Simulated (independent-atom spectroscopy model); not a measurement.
## Microprobe k-ratios of CaC₂

Material: CaC₂, density 2.749 g/cm³ (from a DFT-relaxed cell). Simulated microprobe data: single-scattering Monte Carlo (8000 tracks, Dirac elastic cross sections, Joy-Luo stopping), k-ratios against notional pure-element standards, absorption on the way out, no fluorescence or Coster-Kronig feeding. H to Be give no line. Absorption of lines under 1 keV comes from tables that are poor there, so their k-ratios are uncertain by tens of per cent; lines near an edge of the matrix are ill-defined too.

Beam 25 keV at normal incidence, take-off angle 40°.

```
 line  mass share (%)  k-ratio  k / mass fraction  escaping fraction  mean depth (nm)
Ca Kα            62.5    0.599               0.96               0.93             1500
 C Kα            37.5    0.256               0.68               0.12             1700
```

Run: 1.5 s of CPU time on 1 thread of Intel(R) Xeon(R) Processor @ 2.60GHz (shared host), peak memory 0.87 GiB. The time includes the standards where they had not yet been cached.
